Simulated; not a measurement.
The relaxed structure here is a generated cell of Sn: the first start was made by placing the elements on the sites of a structure type, and the end was not matched to a known phase here, so it may be hypothetical. Known forms of Sn include space group No. 141, 227.

A relaxed structure of Sn. Space group Cmme (No. 67). Method: PBEsol (plane waves to 420 eV, PAW, scalar-relativistic).

```cif
data_Sn32
_chemical_formula_sum 'Sn32'
_space_group_name_H-M_alt 'Cmme'
_space_group_IT_number 67
_space_group_name_Hall '-C 2a 2'
_cell_length_a 12.14696
_cell_length_b 12.55666
_cell_length_c 5.72008
_cell_angle_alpha 90.000
_cell_angle_beta 90.000
_cell_angle_gamma 90.000
loop_
_space_group_symop_operation_xyz
  'x, y, z'
  '-x, -y, -z'
  '-x+1/2, -y, z'
  'x+1/2, y, -z'
  'x, -y, -z'
  '-x, y, z'
  '-x+1/2, y, -z'
  'x+1/2, -y, z'
  'x+1/2, y+1/2, z'
  '-x+1/2, -y+1/2, -z'
  '-x, -y+1/2, z'
  'x, y+1/2, -z'
  'x+1/2, -y+1/2, -z'
  '-x+1/2, y+1/2, z'
  '-x, y+1/2, -z'
  'x, -y+1/2, z'
loop_
_atom_site_label
_atom_site_type_symbol
_atom_site_symmetry_multiplicity
_atom_site_Wyckoff_symbol
_atom_site_fract_x
_atom_site_fract_y
_atom_site_fract_z
_atom_site_occupancy
Sn1 Sn 8 n 0.12864 0.25000 0.53291 1
Sn2 Sn 8 m 0.00000 0.54755 0.24855 1
Sn3 Sn 8 j 0.25000 0.12709 0.00000 1
Sn4 Sn 4 g 0.00000 0.25000 0.06395 1
Sn5 Sn 4 b 0.25000 0.50000 0.50000 1
```
(The calculation used a cell of 16 atoms; values per cell refer to that cell.)

| Item | Result |
|---|---|
| Volume per atom | 27.26 Å³ |
| Band gap | no gap (metallic) |
| Density of states at the Fermi level | about 0.53 states/eV/atom (0.05 eV Fermi–Dirac broadening, 6×6×8 k-mesh) |
| Shortest distances | Sn–Sn 2.97 Å |
| k-mesh | 6×6×8 |

Band energies at high-symmetry points (eV from the Fermi level; labels of this space group; no spin-orbit coupling), from −5 eV up to 3.2 eV:

```csv
point,energies
Γ,-4.82 -4.76 -3.42 -3.26 -3.25 -2.87 -2.83 -2.75 -2.52 -2.37 -2.08 -1.91 -1.48 -1.32 -1.22 -1.01 -1.00 -0.64 -0.45 -0.37 -0.03 0.23 0.25 0.39 0.54 0.97 2.44 2.51 2.54 2.64 2.67 2.97 3.12 3.14
Y,-4.25 -4.11 -3.95 -3.34 -2.15 -2.13 -2.03 -1.90 -1.73 -1.48 -1.45 -1.34 -1.28 -0.97 -0.96 -0.62 -0.11 -0.10 -0.05 0.17 0.30 0.57 0.89 0.96 2.12 2.15 2.31 2.59 2.63 2.64 2.75 2.76 2.76 2.83
C0,-4.25 -4.10 -3.95 -3.33 -2.16 -2.13 -2.04 -1.90 -1.73 -1.49 -1.45 -1.32 -1.28 -1.12 -0.80 -0.62 -0.11 -0.11 -0.10 0.22 0.29 0.58 0.90 0.96 2.11 2.11 2.29 2.56 2.62 2.65 2.74 2.75 2.79 2.86
Σ0,-4.25 -4.10 -3.95 -3.33 -2.16 -2.13 -2.04 -1.90 -1.73 -1.49 -1.45 -1.32 -1.28 -1.12 -0.80 -0.62 -0.11 -0.11 -0.10 0.22 0.29 0.58 0.90 0.96 2.11 2.11 2.29 2.56 2.62 2.65 2.74 2.75 2.79 2.86
Z,-4.32 -4.15 -2.76 -2.49 -2.18 -1.64 -0.64 -0.58 -0.47 -0.42 -0.42 -0.35 -0.25 -0.11 -0.07 0.10 0.15 0.30 0.53 0.71 1.34 1.35 1.39 1.47 1.79 1.80 1.87 2.02 2.12 2.29 2.31 2.47 2.58 2.75 2.86 2.88 3.20
A0,-4.30 -4.14 -3.77 -3.56 -3.38 -3.03 -2.96 -2.26 -0.94 -0.67 -0.66 -0.59 -0.32 0.01 0.16 0.40 0.72 0.75 0.94 1.37 1.53 1.67 1.70 1.85 2.28 2.55 2.64 2.69 2.91 3.09 3.09
E0,-4.30 -4.14 -3.77 -3.56 -3.38 -3.03 -2.96 -2.26 -0.94 -0.67 -0.66 -0.59 -0.32 0.01 0.16 0.40 0.72 0.75 0.94 1.37 1.53 1.67 1.70 1.85 2.28 2.55 2.64 2.69 2.91 3.09 3.09
T,-4.32 -4.15 -3.77 -3.57 -3.37 -3.05 -2.96 -2.26 -0.93 -0.67 -0.66 -0.59 -0.26 0.07 0.10 0.34 0.72 0.75 0.94 1.37 1.53 1.67 1.69 1.85 2.28 2.56 2.64 2.77 2.93 3.01 3.09
```

No spin polarisation in the result.

The run could not lose the symmetry of its start: the end is stationary, and may be a saddle point rather than a minimum.

It was reached from a disturbed copy of a Pm-3n (No. 223) cell, against which it lies -0.02 eV/atom.
